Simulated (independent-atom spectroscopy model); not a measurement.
# Electron-excited X-ray lines of Ba₂LaCu₃O₇

Material: Ba₂LaCu₃O₇, density 6.421 g/cm³ (from a DFT-relaxed cell). Calculated thin-foil intensities (RBEB ionisation, xraylib yields and rates) for an ideal detector. Only a fixed set of main lines is modelled (Kα, Kβ; from Sc Lℓ, Lη, Lα, Lβ1-4,6,15, Lγ1-3; from Gd Mα and Mβ, which are rough), and Siegbahn partners within 80 eV are merged at their weighted mean. Lines under 0.5 % are left out.

Conditions: 120 keV beam, spectrum up to 20 keV.

```
energy (keV)  assignment  relative intensity
       0.525     O Kα1,2               100.0
       0.811       Cu Lℓ                 5.1
       0.831       Cu Lη                 1.2
       0.929    Cu Lα1,2                82.3
       0.949      Cu Lβ1                21.2
       1.022    Cu Lβ3,4                 4.1
       3.954       Ba Lℓ                 1.8
       4.121       La Lℓ                0.94
       4.331       Ba Lη                0.59
       4.465    Ba Lα1,2                47.9
       4.649    La Lα1,2                24.1
       4.827      Ba Lβ1                21.2
       4.897    Ba Lβ3,4                 8.3
       5.042      La Lβ1                10.6
       5.062      La Lβ4                 1.6
       5.143      La Lβ3                 2.5
       5.157   Ba Lβ2,15                 7.6
       5.384   La Lβ2,15                 3.9
       5.531      Ba Lγ1                 3.4
       5.792      La Lγ1                 1.8
       5.804    Ba Lγ2,3                 1.9
       6.069    La Lγ2,3                0.96
       8.041    Cu Kα1,2                71.3
       8.905    Cu Kβ1,3                 9.5
```

**Question.** How do the shares of the listed intensity compare with the atomic fractions?

**Answer.** Cu: 44.9 % of the intensity, 23.1 % of the atoms; O: 23.0 % of the intensity, 53.8 % of the atoms; Ba: 21.4 % of the intensity, 15.4 % of the atoms; La: 10.7 % of the intensity, 7.7 % of the atoms. Ionisation cross sections and fluorescence yields differ from line to line.
